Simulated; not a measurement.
A: YSi2 (space group I4_1/amd), a = 3.9862 Å, b = 3.9862 Å, c = 14.4758 Å, α = 90.00°, β = 90.00°, γ = 90.00°
B: hypothetical SnSe2 (rutile), a = b = 6.4817 Å, c = 3.9726 Å, α = β = γ = 90.00°
C: Mg₃Sb₂ (A-La2O3 type, space group P-3m1), a = b = 4.567 Å, c = 7.247 Å, α = β = 90.00°, γ = 120.00°

Scan: energy against volume (even scaling of the relaxed cell, symmetry kept). One method and one kind of scan serve all of them; meshes and ranges differ. All were relaxed with their symmetry unable to fall. At this level the bands of SnSe2 touch or barely overlap. SnSe2 was placed on the rutile prototype; in this space group it isn't among the measured cells at hand, so it is a hypothetical phase, unless it forms under other conditions; the measured ambient cells at hand have space group No. 164. Spin-orbit coupling is left out. The relaxation of YSi2 began in C2/c and ended in this group. This structure of YSi2 comes from the Materials Project and wasn't matched to a measured cell, so whether it has been observed is unchecked; the measured ambient cells at hand have space group No. 191. YSi2 is run without spin polarisation.

**Question.** Rank these by bulk modulus at fixed cell shape (fitted) (highest first), as r2SCAN (plane waves to 500 eV, PAW, scalar-relativistic) gives it.

**Answer.** A (91.6 GPa), B (54.0 GPa), C (46.0 GPa)

(A scan under strain: stresses follow from slopes of the energy per volume, elastic moduli from its curvatures.)
